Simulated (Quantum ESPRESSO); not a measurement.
Na3GaF6, space group Fm-3m (No. 225):

```xyz
10
Lattice="0.0000 4.0972 4.0972 4.0972 0.0000 4.0972 4.0972 4.0972 0.0000" Properties=species:S:1:pos:R:3 pbc="T T T"
Na     6.1459     6.1459     6.1459
Na     2.0486     2.0486     2.0486
Na     4.0972     4.0972     4.0972
Ga     0.0000     0.0000     0.0000
F      1.9091     4.0972     4.0972
F      6.2853     4.0972     4.0972
F      4.0972     1.9091     4.0972
F      4.0972     6.2853     4.0972
F      4.0972     4.0972     1.9091
F      4.0972     4.0972     6.2853
```
The cell comes from the Materials Project (a computed structure). It is Na3GaF6 in Fm-3m; whether this form has been observed was not checked. Stability against distortions was not tested.

```tsv
site	Wyckoff letter	site symmetry
Na1	c	-43m
Na2	b	m-3m
Ga	a	m-3m
F	e	4mm
```

Cores are frozen. Against all-electron runs on small test molecules, this scheme's |Vzz| missed by −6 to +4 % (−29 % in KF) on F.

### Question
Where does symmetry force the field gradient to vanish or to be axial, and what does the PAW reconstruction of the field gradient on a scalar-relativistic PBE ground state (a modified build of Quantum ESPRESSO, JTH datasets) give?

### Answer
```tsv
site	by symmetry	Vzz (a.u.)	η_Q
Na1	vanishes (cubic site)	0	–
Na2	vanishes (cubic site)	0	–
Ga	vanishes (cubic site)	0	–
F	axial, η = 0 (an axis of order 3 or more)	0.804	0.00
```
